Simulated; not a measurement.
AlN:
Space group P6₃mc (No. 186); a = 3.0947 Å, b = 3.0947 Å, c = 10.0203 Å, α = 90.00°, β = 90.00°, γ = 120.00°

```tsv
atom	site	symmetry	x	y	z
Al	2a	3m.	0.0000	0.0000	0.0015
Al	2b	3m.	0.3333	0.6667	0.2503
N	2a	3m.	0.0000	0.0000	0.3119
N	2b	3m.	0.3333	0.6667	0.0619
```

Relaxed at zero pressure with HSE06 in a plane-wave PAW code.

Q: The volume is raised by 3 % and shape and atoms relax at that volume. What pressure results, and how do the axes share the change?

A: -6.0 GPa; a 1.0 %, b 1.0 %, c 1.0 %; the energy rises by 6 meV/atom.

Q: The gap sampled on the k-mesh is 5.31 eV before. And after?

A: 5.26 eV.

Q: Give the new structure.

A: 
Space group P6₃mc (No. 186); a = 3.1247 Å, b = 3.1247 Å, c = 10.1241 Å, α = 90.00°, β = 90.00°, γ = 120.00°

```
atom  site  symmetry       x       y       z
----  ----  --------  ------  ------  ------
Al      2a       3m.  0.0000  0.0000  0.0014
Al      2b       3m.  0.3333  0.6667  0.2503
N       2a       3m.  0.0000  0.0000  0.3119
N       2b       3m.  0.3333  0.6667  0.0620
```

The phase is kept; no other phase was compared at this pressure.

Space group P6_3mc. The cell is a constructed one: a structure type filled with these elements. Its sites differ from those of the usual phase in this space group: another stacking or structure type. The HSE06 relaxation kept the symmetry of its start; its stability against distortions is not shown here.

Potentials: the later of the program's two PAW sets.
